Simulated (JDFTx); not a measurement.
CuSn(0001) slab cut from bulk CuSn (space group P6_3/mmc, indices of the conventional cell, lattice of the Materials Project entry mp-10598, not re-optimised): 7 atoms in 7 planes, a 1x1 cell of 14.83 Å² (|a| = 4.138, |b| = 4.138 Å), 7.5 Å between the outermost planes, Sn outermost, slab composition Cu3Sn4, cell height 23.5 Å, 6×6×1 k mesh, Fermi smearing 0.01 Ha, no spin polarisation. Whether this polymorph is the ambient one wasn't checked.

Profiles through the double layer of this slab, charged, in linear PCM (GLSSA13), water, 2 M NaCl; PBE, GBRV ultrasoft potentials, plane waves to 20/100 Ha, JDFTx (a modified build). z is the height above the outermost atoms, φ the plane-averaged electrostatic potential energy of an electron (zero in the bulk liquid), ρ_b the bound charge of solvent and ions, s the cavity shape function (0 in the solid, 1 in the liquid).

| z (Å) | n (e/Å³) | s | φ (eV) | ρ_b (10⁻³ e/Å³) |
|---|---|---|---|---|
| 0.93 | 0.1101 | 0.00 | -0.948 | 0.09 |
| 1.40 | 0.0393 | 0.00 | -0.340 | 1.82 |
| 1.87 | 0.0141 | 0.02 | 0.022 | 4.95 |
| 2.34 | 0.0050 | 0.22 | 0.045 | 4.56 |
| 2.81 | 0.0018 | 0.71 | 0.031 | 2.20 |
| 3.28 | 0.0007 | 0.98 | 0.025 | 0.78 |
| 3.75 | 0.0003 | 1.00 | 0.020 | 0.30 |
| 4.22 | 0.0001 | 1.00 | 0.016 | 0.12 |
| 4.69 | 0.0000 | 1.00 | 0.013 | 0.06 |
| 5.16 | 0.0000 | 1.00 | 0.010 | 0.03 |
| 5.63 | 0.0000 | 1.00 | 0.008 | 0.02 |
| 6.10 | 0.0000 | 1.00 | 0.007 | 0.01 |
| 6.57 | 0.0000 | 1.00 | 0.005 | 0.01 |
| 7.04 | 0.0000 | 1.00 | 0.004 | 0.01 |
| 7.51 | 0.0000 | 1.00 | 0.003 | 0.00 |

Question: Is the electrode positively or negatively charged, and roughly by how much?

Answer: Negatively: σ = -11.3 μC/cm² per face. The liquid's bound charge is of the opposite sign overall, and far from the surface φ decays with the screening length (2.1 Å).
